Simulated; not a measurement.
**PaS in the CsCl-type structure**

Computed with an electronic-structure code (plane waves, PAW, 420 eV cutoff): PBEsol, scalar-relativistic, collinear spin, 10×10×10 k-mesh, Gaussian smearing of 0.05 eV; PAW files: the program's generated set soft_2.

```
Pa S
1.0
     3.34956    0.00000    0.00000
     0.00000    3.34956    0.00000
     0.00000    0.00000    3.34956
Pa S
1 1
Direct
  0.00000 0.00000 0.00000
  0.50000 0.50000 0.50000
```

This is a trial structure: such lanthanide and actinide compounds mostly take the rock-salt structure.

Magnetic state: non-magnetic, site spin moments none.

Cell and atoms are those of this level's equilibrium.

The cell has space group Pm-3m (read at 0.01 Å). In it the stress is 0.01, 0.01, 0.01, 0.00, 0.00, 0.00 GPa and the largest force component 0.000 eV/Å. Each change below starts from this cell, without further relaxation. Stress is in GPa, positive in compression, in the order xx, yy, zz, yz, xz, xy; energies are counted from the cell above and are free energies with the smearing's entropy, which match forces and stress in a metal.

Task: One atom was moved along a Cartesian axis, and these forces appeared. Which atom, and about how far?
| atom | Fx (eV/Å) | Fy | Fz |
| --- | --- | --- | --- |
| Pa1 | 0.584 | 0.000 | 0.000 |
| S2 | -0.584 | 0.000 | 0.000 |

Result: Atom 2 (S) is moved by 0.12 Å along x; the energy changes by 34.8 meV per cell. Moving the other atom the opposite way is the same thing.

Task: What stress follows from an engineering strain of -1 % in xx, atoms carried along?

Result: 2.95, 0.76, 0.76, 0.00, 0.00, 0.00 GPa; the energy changes by 3.4 meV per cell.
The change of the stress over the strain gives a clamped-atom stiffness of about 294 GPa for this component, a secant value that lies under the elastic constant in tension and over it in compression, by several per cent for each per cent of strain.
In a harmonic crystal the energy would rise by V(½Cε² − σ₀ε), with σ₀ the stress of the unstrained cell, = 3.5 meV, which matches.

Spin–orbit coupling, which matters for such heavy elements, is left out. The starting moments died out; a magnetic state reached from other starts isn't excluded.

Run times: 3 timed runs behind this (inputs of 2 atoms) took 5 to 8.9 s of wall time each, on 4 threads of Arm Neoverse V1. Launch command: `dft run input.yaml --threads 4 --pin off --max-ram 4096MiB --backend cpu --events-out ev --progress --plain --runs-dir out`. The hosts were shared, so the times are rough. The program was a development build.
